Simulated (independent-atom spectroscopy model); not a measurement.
Angle-resolved photoemission from 2 nm Ru on GaN

Calculated: angle-resolved photoelectron peak ratio of a uniform film on a substrate, with effective attenuation lengths from TPP-2M inelastic mean free paths (nominal band gaps) corrected for elastic scattering by the single-scattering albedo, Dirac-Hartree-Slater cross sections, magic-angle geometry in the dipole approximation. Angles are from the surface normal. Film Ru (11.46 g/cm³) on GaN (6.15 g/cm³), photon energy 1486.7 eV, peaks Ru 3d5/2 (film) and Ga 2p3/2 (substrate).

Attenuation lengths: 1.31 nm for the film peak in the film, 0.530 nm for the substrate peak in the film and 0.707 nm in the substrate.

The ratio is R = R∞·[1 − exp(−d/(L_f cos θ))]/exp(−d/(L_s cos θ)), with L_f and L_s the first two lengths and R∞ = 0.9731 the ratio of the bulk signals, which holds the third.

| emission angle (°) | film/substrate ratio |
| --- | --- |
| 0 | 33.1 |
| 10 | 35.3 |
| 20 | 43.2 |
| 30 | 62.8 |
| 40 | 116 |
| 45 | 178 |
